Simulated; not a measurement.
Input file for the program:

Input:
```yaml
crystal:
  lattice:
    - [2.224174097, 1.2841275136, 10.6477822742]
    - [-2.224174097, 1.2841275136, 10.6477822742]
    - [0.0, -2.5682550273, 10.6477822742]
  atoms:
    - { symbol: Bi, position: [0.6024025737, 0.6024025737, 0.6024025737] }
    - { symbol: Bi, position: [0.3975974263, 0.3975974263, 0.3975974263] }
    - { symbol: Te, position: [0.7848039605, 0.7848039605, 0.7848039605] }
    - { symbol: Te, position: [0.2151960395, 0.2151960395, 0.2151960395] }
    - { symbol: Te, position: [0.0, 0.0, 0.0] }
kpoints:
  mp_grid: { grid: [7, 7, 7] }
  band_path:
    path:
      - [[0.0, 0.0, 0.0], [0.5, 0.5, 0.5], [0.8236370183, 0.1763629817, 0.5]]  # Γ-T-H_2
      - [[0.5, -0.1763629817, 0.1763629817], [0.5, 0.0, 0.0], [0.0, 0.0, 0.0], [0.3381814909, -0.3381814909, 0.0]]  # H_0-L-Γ-S_0
      - [[0.6618185091, 0.0, 0.3381814909], [0.5, 0.0, 0.5], [0.0, 0.0, 0.0]]  # S_2-F-Γ
      - [VBM, CBM]
    npoints: 16
basis: { xc_grid: 2 }
hamiltonian:
  xc: pbe
  pseudopotentials: { kind: paw }
scf:
  n_extra_bands: 10
  convergence: { dr2_threshold: 0.0000000001 }
  occupations: { method: fixed }
checkpoint: { write: static.run }
output:
  forces: true
  stress: true
  eigenvalues: true
  cutoff_correction: 700 eV
  dos:
    e_range: [-15.0, 12.0]
    de: 0.05
    nscf_kmesh: { grid: [11, 11, 11] }
    projected: { site_lists: { cell: [Bi, Te] } }
```

Output (shortened):

```
basis.fft_grid_basis auto: the FFT boxes are laid along the combinations [[1, 0, -1], [0, 1, -1], [0, 0, 1]] of the cell's own vectors, 4.448, 4.448 and 10.953 …
Pseudopotential: Bi, paw, valence charge 15
Pseudopotential: Te, paw, valence charge 16
Functional definition: PBE
Crystal: 5 atoms, lattice volume = 182.468 Å³
Basis set: ecut = 420 eV, 3587 PW (Γ), FFT grids on a1−a3, a2−a3, a3, exchange–correlation on 60×60×150 points (8 copies of the dense FFT grid, shifted against one another)
Bands: 49, of which v1, the nominal top of the filled ones, is band 39 counted from 1 (38 counted from 0)
Symmetry: 12 space group operations
Space group: R-3m (ITA 166), of the structure as read, at distance tolerance 5.7e-5 Å
k-points: 44 of 343
SCF iter   1: F=—  HF=-45734.178058 eV  |F-HF|=—  |Δ(HF+E_count)|=         —  Δρ=1.18e-3  dr2=5.89e-3  ethr=1.77e-3  ⟨swp⟩=5.1  Hψ=7095  notcnv=0  defer=325
preconditioner: auto → Resta (q_TF=auto, 2.368 Å⁻¹)
SCF iter   2: F=—  HF=-45734.174410 eV  |F-HF|=—  |Δ(HF+E_count)|=   3.65e-3  Δρ=5.98e-4  dr2=2.17e-3  ethr=7.55e-6  ⟨swp⟩=3.0  Hψ=4423  notcnv=0  defer=348
SCF iter   3: F=—  HF=-45734.174369 eV  |F-HF|=—  |Δ(HF+E_count)|=   4.10e-5  Δρ=3.58e-4  dr2=2.63e-4  ethr=2.78e-6  ⟨swp⟩=2.0  Hψ=2251  notcnv=0  defer=348
SCF iter   4: F=—  HF=-45734.174536 eV  |F-HF|=—  |Δ(HF+E_count)|=   1.67e-4  Δρ=1.46e-4  dr2=4.05e-5  ethr=3.38e-7  ⟨swp⟩=2.0  Hψ=3094  notcnv=0  defer=337
SCF iter   5: F=—  HF=-45734.174592 eV  |F-HF|=—  |Δ(HF+E_count)|=   5.54e-5  Δρ=6.25e-5  dr2=7.90e-6  ethr=5.19e-8  ⟨swp⟩=2.0  Hψ=2647  notcnv=0  defer=218
SCF iter   6: F=—  HF=-45734.174598 eV  |F-HF|=—  |Δ(HF+E_count)|=   6.24e-6  Δρ=9.73e-6  dr2=2.75e-7  ethr=1.01e-8  ⟨swp⟩=2.0  Hψ=3088  notcnv=0  defer=176
SCF iter   7: F=—  HF=-45734.174718 eV  |F-HF|=—  |Δ(HF+E_count)|=   1.20e-4  Δρ=2.90e-6  dr2=2.78e-8  ethr=3.53e-10  ⟨swp⟩=2.0  Hψ=2648  notcnv=0  defer=135
SCF iter   8: F=—  HF=-45734.174718 eV  |F-HF|=—  |Δ(HF+E_count)|=   1.61e-8  Δρ=1.06e-6  dr2=2.75e-9  ethr=3.57e-11  ⟨swp⟩=2.0  Hψ=3365  notcnv=0  defer=135
SCF iter  10: F=-45734.174718 eV  HF=-45734.174718 eV  |F-HF|=2.18e-11  |Δ(HF+E_count)|=  2.62e-10  Δρ=9.75e-8  dr2=2.33e-11  ethr=1.00e-12  ⟨swp⟩=16.1  Hψ=13627  notcnv=0
SCF 1 converged in 10 iterations: F = -45734.174718 eV  dr2 = 2.33e-11
NSCF: frozen V_eff on 32 k-points
NSCF: frozen V_eff on 32 k-points
NSCF: frozen V_eff on 32 k-points
NSCF: frozen V_eff on 32 k-points
NSCF: frozen V_eff on 4 k-points
NSCF: frozen V_eff on 14 k-points
NSCF: frozen V_eff on 25 k-points
NSCF: frozen V_eff on 18 k-points
NSCF: frozen V_eff on 11 k-points
NSCF: frozen V_eff on 3 k-points
NSCF: frozen V_eff on 132 k-points
NSCF: frozen V_eff on 146 k-points
SCF converged after 10 iterations
Free energy (F): -45734.174718 eV
Harris-Foulkes:  -45734.174718 eV  (|F-HF|=2.18e-11)
Internal energy: -45734.174718 eV  (E = F + TS)
E sigma→0 (E₀):  -45734.174718 eV
Estimated correction to a cutoff of 700 eV: -0.005784 eV
Fermi energy:    7.976498 eV
--- Per-component energies (eV) ---
  E_band       = -1067.615035
  E_kinetic    = 1141.563326
  E_local      = -7413.468530  (includes V_loc(G=0)·N_el)
  E_nonlocal   = 191.620490
  E_hartree    = 3662.170370
  E_xc         = -675.019064
  E_vxc        = -599.868764  (∫ρ·V_xc dr)
  E_paw        = -35312.599122  (= ΣΔE_a)
  E_vpaw       = -1711.800838  (= ΣTr[D̂ρ^β])
  E_aug_tail   = -0.001418  (compensation charges beyond the density's cutoff)
  E_ewald      = -7328.440770
  E_smearing   =  0.000000  (= −TS)
  E_closure    = 0.000000  (closes the sum)
  Σ components = -45734.174718   (vs F -45734.174718, Δ=0.00e0)
  [band-id]    e_kinetic+e_local+e_nonlocal+2·e_hartree+e_vxc+e_vpaw+e_augmentation_tail = -1067.614992   (vs E_band -1067.615035, Δ=4.25e-5)
--- Forces (eV/Å), atoms counted from 1 ---
  atom   1  Bi     0.00000000     0.00000000    -0.00046471
  atom   2  Bi     0.00000000     0.00000000     0.00046471
  atom   3  Te     0.00000000     0.00000000    -0.00037740
  atom   4  Te     0.00000000     0.00000000     0.00037740
  atom   5  Te     0.00000000     0.00000000     0.00000000
  max |Σ_I F_I| component: 0.0 eV/Å
--- Stress (GPa, compression-positive) ---
        0.000507       0.000000       0.000000
        0.000000       0.000507       0.000000
        0.000000       0.000000      -0.001085
  P = ⅓ Tr σ =  0.0000 GPa ( 0.000 kbar)
--- Band table (eV; the first three rows and the last of 44) ---
  k-point 0: bands = ["-28.3466", "-28.3466", "-28.3463", "-28.3463", "-28.3372", "-28.3372", "-28.3361", "-28.3361", "-28.3324", "-28.3324", "-28.2016", "-28.1949", "-28.1949", "-28.1657", "-28.1657", "-14.9771", "-14.9771", "-14.9757", "-14.9757", …
  k-point 1: bands = ["-28.3466", "-28.3465", "-28.3463", "-28.3461", "-28.3373", "-28.3373", "-28.3362", "-28.3361", "-28.3323", "-28.3323", "-28.2015", "-28.1950", "-28.1949", "-28.1657", "-28.1655", "-14.9784", "-14.9769", "-14.9753", "-14.9739", …
  k-point 2: bands = ["-28.3466", "-28.3462", "-28.3461", "-28.3456", "-28.3374", "-28.3374", "-28.3364", "-28.3360", "-28.3321", "-28.3321", "-28.2014", "-28.1951", "-28.1950", "-28.1656", "-28.1651", "-14.9819", "-14.9801", "-14.9726", "-14.9709", …
  k-point 43: bands = ["-28.3466", "-28.3465", "-28.3463", "-28.3461", "-28.3373", "-28.3373", "-28.3362", "-28.3361", "-28.3323", "-28.3323", "-28.2016", "-28.1950", "-28.1949", "-28.1657", "-28.1655", "-14.9784", "-14.9769", "-14.9753", "-14.9739", …
```

Cost: roughly 3 core-minutes on shared cores.

Symmetry was held in the PBE relaxation. A crystal of weakly bound layers computed without a dispersion correction: the cell and the soft elastic constants depend strongly on that. Spin–orbit coupling is left out wherever it is not named.

Potentials: the later of the program's two PAW sets.

The program is a plane-wave DFT code.
